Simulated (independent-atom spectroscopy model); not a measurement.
Angle-resolved photoemission from 0.37 nm Si₃N₄ on GaAs

Model calculation of the angle-resolved photoelectron peak ratio of a uniform film on a substrate, with effective attenuation lengths from TPP-2M inelastic mean free paths (nominal band gaps) corrected for elastic scattering by the single-scattering albedo, Dirac-Hartree-Slater cross sections, magic-angle geometry in the dipole approximation. Angles are from the surface normal. Film Si₃N₄ (3.06 g/cm³) on GaAs (5.32 g/cm³), photon energy 9251.7 eV, peaks Si 1s (film) and As 2s (substrate).

Attenuation lengths: 12.1 nm for the film peak in the film, 12.5 nm for the substrate peak in the film and 11.0 nm in the substrate.

The ratio is R = R∞·[1 − exp(−d/(L_f cos θ))]/exp(−d/(L_s cos θ)), with L_f and L_s the first two lengths and R∞ = 1.348 the ratio of the bulk signals, which holds the third.

```
emission angle (°)  film/substrate ratio
                 0                0.0419
                10                0.0426
                20                0.0447
                30                0.0485
                40                0.0550
                45                0.0597
                50                0.0658
                55                0.0739
```
